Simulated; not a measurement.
SbTePd2: what symmetry allows forces and stress to be

```
Sb Te Pd
1.0
     4.15488    0.00000    0.00000
    -2.07744    3.59823    0.00000
     0.00000    0.00000    5.70044
Sb Te Pd
1 1 2
Direct
  0.05415 0.00000 0.50000
  0.66667 0.33333 0.00000
  0.33333 0.66667 0.25631
  0.33333 0.66667 0.74369
```

The calculation used DFT PBEsol, scalar-relativistic, plane waves, PAW.

Plane waves to 420 eV, a k mesh through Γ of 12×12×6 on the computed 4-atom cell and Gaussian smearing (0.10 eV); no spin polarisation.

This distorted cell has space group Pm, with 2 operations.

Problem. Without a calculation: in which directions can each atom feel a force?

Solution. A force must be left unchanged by every operation that keeps its atom in place, so it lies in the space that those operations leave fixed. Atoms that the group maps onto each other feel forces of one size.
```tsv
atom	site symmetry	operations at the site	equivalent to atom	allowed force (Cartesian)
Sb1	m	2	1	in the plane normal to (0.00, 0.00, 1.00)
Te2	m	2	2	in the plane normal to (0.00, 0.00, 1.00)
Pd3	1	1	3	any direction
Pd4	1	1	3	any direction
```

That leaves 7 independent force components of 12, tied by 2 conditions that the forces sum to zero, so 5 remain. A relaxation in this cell that keeps the symmetry moves the atoms in these directions alone.

Problem. And the stress tensor?

Solution. It must be invariant under the point group, which leaves 4 independent components: yz, xz vanish.

Problem. Do the computed values obey this?

Solution. Yes. Forces (eV/Å):
```
Sb1 -1.229  0.284  0.000
Te2  0.141 -0.041  0.000
Pd3  0.544 -0.122 -0.270
Pd4  0.544 -0.122  0.270
```

Stress (GPa, compression positive, xx yy zz yz xz xy): -1.39 -2.14 -2.82 0.00 0.00 -1.96. The program imposes the same operations on density, forces and stress, so this confirms the analysis and is no independent test of the calculation.

The PBEsol single point behind this (4 atoms in its input) took 60 s of wall time on one thread (processor not recorded). The program was a development build.
